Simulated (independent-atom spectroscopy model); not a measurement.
Simulated: angle-resolved photoelectron peak ratio of a uniform film on a substrate, with effective attenuation lengths from TPP-2M inelastic mean free paths (nominal band gaps) corrected for elastic scattering by the single-scattering albedo, Dirac-Hartree-Slater cross sections, magic-angle geometry in the dipole approximation. Angles are from the surface normal. Film ZnSe (5.13 g/cm³) on SiC (3.21 g/cm³), photon energy 9251.7 eV, peaks Se 2s (film) and Si 1s (substrate).

Attenuation lengths: 9.53 nm for the film peak in the film, 9.33 nm for the substrate peak in the film and 11.2 nm in the substrate.

Question: The model is R = R∞·[1 − exp(−d/(L_f cos θ))]/exp(−d/(L_s cos θ)), with L_f and L_s the lengths of the film and substrate peaks in the film, and R∞ = 0.5999 the ratio of the two bulk signals. How thick is the film?

```
emission angle (°)  film/substrate ratio
                 0                0.0602
                10                0.0612
                20                0.0643
                30                0.0701
                40                0.0798
                45                0.0869
                50                0.0963
                55                 0.109
```

Answer: d = 0.91 nm. At normal emission 1 − exp(−d/L_f) = 0.0910 and exp(−d/L_s) = 0.907, which gives R ≈ 0.0602.
